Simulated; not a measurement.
A single-point calculation on Mg2TeS (Cm) from a database structure (a plane-wave code, HSE06). The cell was relaxed with r2SCAN and then strained (uniaxial -0.85 % along x, other directions held), with the atoms relaxed again with r2SCAN; k points keep the names of the unstrained zone.

```yaml
crystal:
  lattice:
    - [2.1193108592, 1.2340743268, 7.0421941831]
    - [-2.1193108592, 1.2340743268, 7.0421941831]
    - [0.0, -2.4681486536, 7.0421941831]
  atoms:
    - { symbol: Mg, position: [0.9903219154, 0.9903219154, 0.9921969168] }
    - { symbol: Mg, position: [0.5100016591, 0.5100016591, 0.511139912] }
    - { symbol: Te, position: [0.1234636083, 0.1234636083, 0.1209354852] }
    - { symbol: S, position: [0.6262101472, 0.6262101472, 0.625725016] }
kpoints:
  mp_grid: { grid: [6, 6, 6] }
  band_path:
    path:
      - [0.0, 0.0, 0.0]
      - [-0.5, -0.5, -0.5]
      - [-0.5, -0.187139379, -0.812860621]
      - [-0.187139379, 0.187139379, -0.5]
      - [0.0, 0.0, -0.5]
      - [0.0, 0.3435696895, -0.3435696895]
      - [-0.3435696895, 0.0, -0.6564303105]
      - [-0.5, 0.0, -0.5]
    npoints: 1
hamiltonian:
  xc: hse06
scf:
  occupations: { method: fixed }
  n_extra_bands: 5
output:
  forces: true
  stress: true
  eigenvalues: true
  write_density: true
  write_potential: true
  elf: true
  volumetric_format: npy
```

Command: `dft run input.yaml --threads 4 --pin off --max-ram 4608MiB --backend cpu --events-out ev --progress --plain --runs-dir out`. 

This run was cut off by the job's limit, with no fault in the log:
```
scf.n_extra_bands = 5 over 21 filled bands (N_el = 42.0): the run solves 26 bands
Functional definition: HSE06
Crystal: 4 atoms, lattice volume = 110.508 Å³
Basis set: ecut = 420 eV, 2135 PW (Γ), FFT grids on a1−a2, a2, −a2+a3
Bands: 26, of which v1, the nominal top of the filled ones, is band 21 counted from 1 (20 counted from 0)
Symmetry: 2 space group operations
Space group: Cm (ITA 8)
k-points: 68 of 216 (time reversal used)
Exchange kernel: α = 0.2500, screened, ω = 0.2079 Å⁻¹, Wigner–Seitz truncation, v(0) = 1046.8743 eV·Å³, q-mesh 6×6×6
preconditioner: auto → none  [ℏωp=14.1 eV]
[warm-up without exact exchange]
SCF iter   1: HF=-11733.967255 eV  Δρ=9.61e-4  dr2=2.93e-3
SCF iter   2: HF=-11733.966838 eV  Δρ=4.53e-4  dr2=4.52e-4
SCF iter   3: HF=-11733.966766 eV  Δρ=1.83e-4  dr2=4.39e-5
SCF 1 stopped early in 3 iterations: F = -11733.966785 eV  dr2 = 4.39e-5
[exact exchange on]
SCF iter   1: HF=-11739.930875 eV  Δρ=3.30e-3  dr2=7.07e-3
SCF iter   2: HF=-11739.927141 eV  Δρ=1.25e-3  dr2=1.60e-3
SCF iter   3: HF=-11739.926868 eV  Δρ=2.91e-4  dr2=7.45e-4
SCF iter   4: HF=-11739.932393 eV  Δρ=3.92e-4  dr2=1.41e-4
SCF iter   5: HF=-11739.932361 eV  Δρ=5.48e-5  dr2=1.02e-5
SCF iter   6: HF=-11739.932436 eV  Δρ=5.21e-5  dr2=6.25e-6
SCF iter   7: HF=-11739.932435 eV  Δρ=1.08e-5  dr2=4.40e-7
SCF 2 stopped early in 7 iterations: F = -11739.932434 eV  dr2 = 4.40e-7
hybrid outer 1: dexx = +5.924e-3 eV, tail = 8.68e-5 eV
SCF iter   1: HF=-11739.932360 eV  Δρ=3.13e-5  dr2=1.39e-6
SCF iter   2: HF=-11739.932360 eV  Δρ=1.05e-5  dr2=1.33e-7
SCF iter   3: HF=-11739.932360 eV  Δρ=4.71e-6  dr2=3.64e-8
SCF iter   4: HF=-11739.932360 eV  Δρ=3.23e-6  dr2=1.73e-8
SCF iter   5: HF=-11739.932360 eV  Δρ=3.72e-7  dr2=3.97e-10
SCF 3 converged in 5 iterations: F = -11739.932360 eV  dr2 = 3.97e-10
hybrid outer 2: dexx = +2.812e-7 eV, tail = 2.36e-8 eV, Δε = 2.13e-3 eV, ΔF = 8.49e-4 eV/Å
NSCF: frozen V_eff on 8 k-points
```

Q: How far had it got?

A: The exchange loop had converged; the run was solving the extra k points under the exchange operator.

The values are computed, spin-unpolarised, and not measurements.

No spin-orbit coupling is included; it can move band edges with weight on the heavy atoms by tenths of an eV.

Run time: a run of the HSE06 single point behind this (4 atoms in its input) was stopped at its time limit after 7.7 min of wall time on 4 threads of Arm Neoverse N1, with a peak memory of 4 GiB. The host was shared, so the time is rough. The program was a development build.
